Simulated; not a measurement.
**Is this ErH stable against decomposition?**

Computed with an electronic-structure code, DFT PBE, scalar-relativistic, plane waves, PAW, and for the lanthanide a 4f-in-core norm-conserving potential. All cells share a 770 eV cutoff and Γ-centred k meshes spaced at most about 0.3 Å⁻¹ (about 0.25 or finer for metals, 2π included). No spin polarisation.

Energies over the elements count from the elements' standard structures at the same level (H₂ as a molecule), with no fitted energy shifts.

All energies are static (0 K, no zero-point motion). With hydrogen, zero-point motion can shift formation energies by some tens of meV/atom.

The competitors are the elements and 2 reference phases of this chemical system (from databases or known types: ErH2, ErH3), relaxed at the same level; other known phases may be missing.

The candidate was reached from: GaP type (F-43m).

Space group F-43m (No. 216). a = 5.110 Å, b = 5.110 Å, c = 5.110 Å, α = 90.00°, β = 90.00°, γ = 90.00°
| atom | site | symmetry | x | y | z |
| --- | --- | --- | --- | --- | --- |
| Er | 4a | -43m | 0.0000 | 0.0000 | 0.0000 |
| H | 4d | -43m | 0.2500 | 0.2500 | 0.7500 |

The lowest competing mixture at this composition:

| phase | space group | source | share of atoms | ΔE_f (eV/atom) |
| --- | --- | --- | --- | --- |
| Er | - | element | 0.2500 | 0.000 |
| ErH2 | Fm-3m (No. 225) | COD | 0.7500 | -0.688 |

Problem. What are the hull's energy here, the candidate's formation energy and its margin?

Solution. The hull lies at -0.516 eV/atom, the weighted sum of the last column. The candidate has -0.404 eV/atom, which is 112 meV/atom above it (113 meV/atom from unrounded values). The candidate matches no cell in the subsets of the Crystallography Open Database and the Materials Project at hand. It is metastable at best. Whether it is a true minimum wasn't tested by phonons. It has the zinc blende type.

The lanthanide is trivalent by construction, without f bands, f moments or other valences. The reference runs of the other elements, and any phases without the lanthanide, used 420 eV, which shifts energies against them by under 10 meV/atom. The lanthanide's reference is the lowest of its hcp, dhcp and fcc cells.
